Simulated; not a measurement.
How far is this Zn₄SO₃ from the hull?

Computed with DFT PBE, scalar-relativistic, plane waves, PAW. Settings: cutoff 420 eV, Γ-centred meshes spaced at most about 0.3 Å⁻¹ (2π included), Gaussian smearing. No spin polarisation.

Energies over the elements count from the elements' standard structures at the same level (O₂ as a molecule), with no fitted energy shifts.

These are static total energies at zero pressure. The reference form of S is held partly by dispersion forces, which this level lacks.

The competitors are the elements and 12 reference phases of this chemical system (from databases or known types, among them S3O4, S8O, SO2, SO3, SO4, Zn3S2O9, Zn5O12, ZnO), relaxed at the same level; other known phases may be missing.

The candidate was reached from: ordered mixture on the anion sites of zinc blende.

```cif
data_structure
_symmetry_space_group_name_H-M 'P-43m'
_symmetry_Int_Tables_number 215
_cell_length_a 4.8208
_cell_length_b 4.8208
_cell_length_c 4.8208
_cell_angle_alpha 90.000
_cell_angle_beta 90.000
_cell_angle_gamma 90.000
_cell_volume 112.03
loop_
_atom_site_label
_atom_site_type_symbol
_atom_site_symmetry_multiplicity
_atom_site_Wyckoff_symbol
_atom_site_fract_x
_atom_site_fract_y
_atom_site_fract_z
_atom_site_occupancy
Zn1 Zn 4 e 0.77061 0.77061 0.77061 1
S1 S 1 b 0.50000 0.50000 0.50000 1
O1 O 3 d 0.00000 0.00000 0.50000 1
```

Question: Where does it stand against these competitors?

Answer: Not stable. Its formation energy is -1.192 eV/atom. The lowest competing mixture at this composition is this:

| phase | space group | source | share of atoms | ΔE_f (eV/atom) |
| --- | --- | --- | --- | --- |
| ZnO | P6_3mc (No. 186) | Materials Project | 0.7500 | -1.424 |
| ZnS | F-43m (No. 216) | COD | 0.2500 | -0.822 |

The mixture lies at -1.274 eV/atom, and the candidate lies 82 meV/atom above it. The candidate matches no cell in the subsets of the Crystallography Open Database and the Materials Project at hand. It is metastable at best. Whether it is a true minimum wasn't tested by phonons.
